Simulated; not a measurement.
Zr₃N₄:
```cif
data_N8Zr6
_chemical_formula_sum 'N8 Zr6'
_space_group_name_H-M_alt 'P 1'
_space_group_IT_number 1
_cell_length_a 5.86840
_cell_length_b 5.86840
_cell_length_c 5.86840
_cell_angle_alpha 109.471
_cell_angle_beta 109.471
_cell_angle_gamma 109.471
loop_
_space_group_symop_operation_xyz
  'x, y, z'
loop_
_atom_site_label
_atom_site_type_symbol
_atom_site_fract_x
_atom_site_fract_y
_atom_site_fract_z
_atom_site_occupancy
N1 N 0.12949 0.12949 0.12949 1
N2 N 0.87051 0.50000 0.00000 1
N3 N 0.50000 0.00000 0.37051 1
N4 N 0.00000 0.87051 0.50000 1
N5 N 0.37051 0.50000 0.00000 1
N6 N 0.62949 0.62949 0.62949 1
N7 N 0.00000 0.37051 0.50000 1
N8 N 0.50000 0.00000 0.87051 1
Zr1 Zr 0.25000 0.62500 0.37500 1
Zr2 Zr 0.37500 0.25000 0.62500 1
Zr3 Zr 0.75000 0.87500 0.12500 1
Zr4 Zr 0.12500 0.75000 0.87500 1
Zr5 Zr 0.62500 0.37500 0.25000 1
Zr6 Zr 0.87500 0.12500 0.75000 1
```

Relaxed with r²SCAN. Independent-particle spectrum: no excitons, no local fields, no scissors shift; 0.1 eV broadening; ε₁ of the summed bands alone.

Q: Tabulate the dielectric function from DFT-r²SCAN with PAW potentials.

A: 

```csv
E (eV),ε₁ xx,ε₂ xx
0.0,10.82,0.00
0.3,10.87,0.00
0.6,10.99,0.00
0.9,11.21,0.00
1.2,11.56,0.01
1.5,12.07,0.03
1.8,12.86,0.14
2.1,13.88,0.44
2.4,15.39,1.26
2.7,16.71,2.71
3.0,18.27,4.83
3.3,20.21,9.10
3.6,15.02,17.19
3.9,8.99,12.83
4.2,9.15,12.26
4.5,8.60,12.59
4.8,8.83,13.89
5.1,6.13,14.05
5.4,2.88,15.37
5.7,1.76,11.37
6.0,2.67,11.39
6.3,1.47,11.54
6.6,0.40,11.16
6.9,1.03,10.49
7.2,-0.52,10.63
7.5,-1.40,10.01
7.8,-1.86,8.74
8.1,-2.41,8.70
8.4,-2.43,7.79
8.7,-2.65,7.06
9.0,-2.95,6.51
9.3,-4.05,6.09
9.6,-3.44,4.29
9.9,-2.93,4.01
10.2,-2.99,4.09
10.5,-2.85,3.54
10.8,-2.94,3.20
11.1,-3.14,2.60
11.4,-2.57,2.17
11.7,-2.33,1.63
12.0,-1.82,1.51
```

Q: From ε at 2.0 eV (xx: 13.50 + 0.33i), find n, k, the normal reflectivity and the absorption coefficient.

A: n = 3.67, k = 0.044, R = 33 %, α = 2kE/ħc = 8900 cm⁻¹.

With all bands, ε∞ without local fields is 11.1. DFPT, with local fields, gives 11.3.

Space group I-43d. Symmetry was held in the r²SCAN relaxation; of distortions, only those at the zone centre were tested. No spin polarisation was allowed. Spin–orbit coupling is left out wherever it is not named.

Potentials: the later of the program's two PAW sets.
